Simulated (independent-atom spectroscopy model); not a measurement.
Simulated: specular X-ray reflectivity by Parratt recursion with Névot-Croce roughness and Henke factors; no beam divergence or background; θ is the grazing angle of incidence, not 2θ. Photon energy 6930.3 eV (λ = 1.7890 Å).

**Question.** A film of HfO₂ lies on InP (density 4.81 g/cm³, roughness 0.95 nm). What thickness, density and surface roughness give this curve?

(θ (°), log₁₀ R): (0.070, -0.01), (0.090, -0.01), (0.110, -0.02), (0.130, -0.02), (0.150, -0.03), (0.170, -0.03), (0.190, -0.03), (0.210, -0.04), (0.230, -0.04), (0.250, -0.05), (0.270, -0.06), (0.290, -0.06), (0.310, -0.07), (0.330, -0.08), (0.350, -0.10), (0.370, -0.11), (0.390, -0.14), (0.410, -0.19), (0.430, -0.31), (0.450, -0.52), (0.470, -0.71), (0.490, -0.93), (0.510, -0.95), (0.530, -1.16), (0.550, -1.33), (0.570, -1.26), (0.590, -1.38), (0.610, -1.63), (0.630, -1.64), (0.650, -1.56), (0.670, -1.68), (0.690, -1.92), (0.710, -1.95), (0.730, -1.84), (0.750, -1.89), (0.770, -2.10), (0.790, -2.24), (0.810, -2.13), (0.830, -2.08), (0.850, -2.20), (0.870, -2.41), (0.890, -2.44), (0.910, -2.33), (0.930, -2.32), (0.950, -2.46), (0.970, -2.64), (0.990, -2.62), (1.010, -2.53), (1.030, -2.53), (1.050, -2.67)

**Answer.** The curve was made with thickness 46.9 nm, density 8.38 g/cm³ and roughness 0.15 nm. In a fit the fringe spacing fixes the thickness, the fringe contrast, and the critical angle where the film's is the higher one, the density, and the decay at high angle the roughness.
